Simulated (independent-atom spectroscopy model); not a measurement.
Calculated thin-foil intensities (RBEB ionisation, xraylib yields and rates) for an ideal detector. Only a fixed set of main lines is modelled (Kα, Kβ; from Sc Lℓ, Lη, Lα, Lβ1-4,6,15, Lγ1-3; from Gd Mα and Mβ, which are rough), and Siegbahn partners within 80 eV are merged at their weighted mean. Lines under 0.5 % are left out. Conditions: 80 keV beam, spectrum up to 10 keV.

Q: Which composition gives this spectrum?

| energy (keV) | relative intensity |
| --- | --- |
| 2.307 | 100.0 |
| 2.422 | 57.9 |
| 2.464 | 6.2 |
| 2.525 | 29.4 |
| 4.993 | 1.2 |
| 5.633 | 30.4 |
| 6.196 | 2.0 |
| 6.206 | 13.3 |
| 6.317 | 2.9 |
| 6.587 | 5.1 |
| 7.183 | 2.3 |
| 7.482 | 1.2 |
| 9.419 | 1.4 |

In this model the signal per atom, relative to the largest, is 0.576 for the peak at 2.307, 1.00 for the peak at 2.422, 0.525 for the peak at 5.633.

A. SmBiS₃
B. Sm₃Bi₂S₅
C. Sm₂BiS₅
D. Sm₂Bi₃S₂

A: A. Assignments: 2.307 S Kα1,2, 2.422 Bi Mα1,2, 2.464 S Kβ1,3, 2.525 Bi Mβ, 4.993 Sm Lℓ, 5.633 Sm Lα1,2, 6.196 Sm Lβ4, 6.206 Sm Lβ1, 6.317 Sm Lβ3, 6.587 Sm Lβ2,15, 7.183 Sm Lγ1, 7.482 Sm Lγ2,3, 9.419 Bi Lℓ. Intensity over signal per atom gives S 100.0/0.576 ≈ 170, Bi 57.9/1.00 ≈ 58, Sm 30.4/0.525 ≈ 58, in the ratio 3 : 1 : 1.
